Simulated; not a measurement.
Given:

NaNbO3:
```yaml
crystal:
  lattice:
    - [5.52321, 0.00000, 0.00000]
    - [0.00000, 7.77494, 0.00000]
    - [0.00000, 0.00000, 5.45993]
  atoms:
    - { symbol: Na, position: [0.47578, 0.25000, 0.99579] }
    - { symbol: Na, position: [0.97578, 0.25000, 0.50421] }
    - { symbol: Na, position: [0.52422, 0.75000, 0.00421] }
    - { symbol: Na, position: [0.02422, 0.75000, 0.49579] }
    - { symbol: Nb, position: [0.00000, 0.00000, 0.00000] }
    - { symbol: Nb, position: [0.50000, 0.50000, 0.50000] }
    - { symbol: Nb, position: [0.00000, 0.50000, 0.00000] }
    - { symbol: Nb, position: [0.50000, 0.00000, 0.50000] }
    - { symbol: O, position: [0.01316, 0.25000, 0.06742] }
    - { symbol: O, position: [0.51316, 0.25000, 0.43258] }
    - { symbol: O, position: [0.98684, 0.75000, 0.93258] }
    - { symbol: O, position: [0.48684, 0.75000, 0.56742] }
    - { symbol: O, position: [0.28639, 0.53452, 0.21274] }
    - { symbol: O, position: [0.78639, 0.96548, 0.28726] }
    - { symbol: O, position: [0.71361, 0.03452, 0.78726] }
    - { symbol: O, position: [0.21361, 0.46548, 0.71274] }
    - { symbol: O, position: [0.71361, 0.46548, 0.78726] }
    - { symbol: O, position: [0.21361, 0.03452, 0.71274] }
    - { symbol: O, position: [0.28639, 0.96548, 0.21274] }
    - { symbol: O, position: [0.78639, 0.53452, 0.28726] }
```

This is the PBEsol-relaxed structure. Cartesian axes are those of the cell as given.

Q: All from the unnamed program at the PBEsol level (PAW), unless another level is named. Estimate the electron effective mass.

A: 0.31, 0.49, 0.62 mₑ (principal values).

Q: And the HSE06 gap on the PBEsol cell?

A: 3.40 eV.

Q: Next, the conduction-band minimum?

A: at Γ.

Q: What about the weight of the conduction-edge state by species (Voronoi cells)?

A: Nb 74 %, O 25 %.

Q: Predict the valence-band maximum.

A: off the standard path, at k = (-0.073, 0.000, -0.125).

Space group Pnma. The cell was relaxed with PBEsol under the symmetry of its start. No spin polarisation was allowed. Scalar-relativistic: spin–orbit coupling is off unless named, which matters more the heavier the elements.

Potentials: the later of the program's two PAW sets.
